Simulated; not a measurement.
K3BAs2:
```yaml
crystal:
  lattice:
    - [4.79206, 4.53498, 0.00000]
    - [-4.79206, 4.53498, 0.00000]
    - [-3.39718, 0.00000, 8.57473]
  atoms:
    - { symbol: K, position: [0.25556, 0.85091, 0.98135] }
    - { symbol: K, position: [0.74444, 0.14909, 0.01865] }
    - { symbol: K, position: [0.85091, 0.25556, 0.51865] }
    - { symbol: K, position: [0.14909, 0.74444, 0.48135] }
    - { symbol: K, position: [0.64674, 0.64674, 0.75000] }
    - { symbol: K, position: [0.35326, 0.35326, 0.25000] }
    - { symbol: B, position: [0.71676, 0.71676, 0.25000] }
    - { symbol: B, position: [0.28324, 0.28324, 0.75000] }
    - { symbol: As, position: [0.58967, 0.85394, 0.35652] }
    - { symbol: As, position: [0.41033, 0.14606, 0.64348] }
    - { symbol: As, position: [0.85394, 0.58967, 0.14348] }
    - { symbol: As, position: [0.14606, 0.41033, 0.85652] }
```

Relaxed with r²SCAN.

### Question
Give charges and volumes of the independent atoms from Bader basins, r²SCAN in a plane-wave PAW code.

### Answer


| atom | Bader charge (e) | Bader volume (Å³) |
|---|---|---|
| K1 | +0.79 | 23.8 |
| K5 | +0.79 | 23.8 |
| B7 | -0.32 | 16.8 |
| As9 | -1.02 | 47.9 |

Space group C2/c. The workflow started from a Materials Project entry (that database holds measured and hypothetical structures alike); the Crystallography Open Database copy checked does not list it. Its standing as an ambient phase is unchecked. Symmetry was held in the r²SCAN relaxation; whether a distortion lowers the energy is not shown.

Potentials: the later of the program's two PAW sets.
